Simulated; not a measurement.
SrHfN2:
Space group R-3m, hexagonal axes (No. 166); a = b = 3.2911 Å, c = 17.4468 Å, α = β = 90.00°, γ = 120.00°

| atom | site | symmetry | x | y | z |
|---|---|---|---|---|---|
| Sr | 3a | -3m | 0.0000 | 0.0000 | 0.0000 |
| Hf | 3b | -3m | 0.0000 | 0.0000 | 0.5000 |
| N | 6c | 3m | 0.0000 | 0.0000 | 0.2331 |
(The calculation used a cell of 4 atoms; values per cell refer to that cell.)

Relaxed at zero pressure with DFT-LDA with PAW potentials.

Question: The volume is raised by 9 % and shape and atoms relax at that volume. What pressure results, and how do the axes share the change?

Answer: -12.8 GPa; a 3.0 %, b 3.0 %, c 2.8 %; the energy rises by 53 meV/atom.

Question: The gap sampled on the k-mesh is 0.08 eV before. And after?

Answer: 0.24 eV.

Question: Give the new structure.

Answer: 
Space group R-3m, hexagonal axes (No. 166); a = b = 3.389 Å, c = 17.937 Å, α = β = 90.00°, γ = 120.00°

```
atom  site  symmetry       x       y       z
----  ----  --------  ------  ------  ------
Sr      3a       -3m  0.0000  0.0000  0.0000
Hf      3b       -3m  0.0000  0.0000  0.5000
N       6c        3m  0.0000  0.0000  0.2317
```

The phase is kept; no other phase was compared at this pressure.

The first step of the workflow began from a Materials Project structure, measured or hypothetical; the Crystallography Open Database copy checked does not list it. Whether it is the stable phase at ambient conditions was not checked. The LDA relaxation kept the symmetry of its start; of distortions, only those at the zone centre were tested. The run is not spin-polarised. Spin–orbit coupling is left out wherever it is not named.

Potentials: the later of the program's two PAW sets.
